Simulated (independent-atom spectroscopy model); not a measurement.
Simulated for a thin foil from relativistic binary-encounter-Bethe cross sections with tabulated yields, Coster-Kronig feeding and branching; no absorption or detector response. Only a fixed set of main lines is modelled (Kα, Kβ; from Sc Lℓ, Lη, Lα, Lβ1-4,6,15, Lγ1-3; from Gd Mα and Mβ, which are rough), and Siegbahn partners within 80 eV are merged at their weighted mean. Lines under 0.5 % are left out. Conditions: 120 keV beam, spectrum up to 20 keV.

Question: Which composition gives this spectrum?

| energy (keV) | relative intensity |
| --- | --- |
| 1.405 | 100.0 |
| 1.449 | 34.2 |
| 2.634 | 3.2 |
| 2.806 | 0.95 |
| 2.984 | 84.4 |
| 3.151 | 32.0 |
| 3.223 | 7.9 |
| 3.256 | 0.60 |
| 3.348 | 7.7 |
| 3.520 | 3.0 |
| 3.747 | 1.4 |
| 6.151 | 3.3 |
| 6.944 | 75.2 |
| 7.058 | 0.88 |
| 7.745 | 6.2 |
| 7.811 | 32.7 |
| 7.909 | 0.76 |
| 7.939 | 8.4 |
| 8.189 | 12.8 |
| 9.088 | 5.8 |
| 9.412 | 3.6 |

In this model the signal per atom, relative to the largest, is 1.00 for the peak at 1.405, 0.844 for the peak at 2.984.

A. ErAg₂
B. Er₂Ag
C. ErAg
D. ErAg₃

Answer: C. Assignments: 1.405 Er Mα1,2, 1.449 Er Mβ, 2.634 Ag Lℓ, 2.806 Ag Lη, 2.984 Ag Lα1,2, 3.151 Ag Lβ1, 3.223 Ag Lβ3,4, 3.256 Ag Lβ6, 3.348 Ag Lβ2,15, 3.520 Ag Lγ1, 3.747 Ag Lγ2,3, 6.151 Er Lℓ, 6.944 Er Lα1,2, 7.058 Er Lη, 7.745 Er Lβ4, 7.811 Er Lβ1, 7.909 Er Lβ6, 7.939 Er Lβ3, 8.189 Er Lβ2,15, 9.088 Er Lγ1, 9.412 Er Lγ2,3. Intensity over signal per atom gives Er 100.0/1.00 ≈ 100, Ag 84.4/0.844 ≈ 100, in the ratio 1 : 1.
